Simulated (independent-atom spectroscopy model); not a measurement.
Model calculation of the refractive index n = 1 − δ + i β from Henke atomic scattering factors, independent atoms; the tables cover 30 eV to 30 keV.

The intended calculation: CrFeP₂O₈, density 3.509 g/cm³, photon energy 6930.3 eV.

**Question.** This was typed. What does the program do?

```yaml
formula: CrFeP2O8
density: 3509   # g/cm3
photon_energy: 6930.3   # eV
```

**Answer.** It runs and returns δ = 1.435e-02, β = 5.206e-04. The density was typed in kg/m³, 1000 times too large, and δ and β scale with it. The sound input gives δ = 1.435e-05 and β = 5.206e-07.
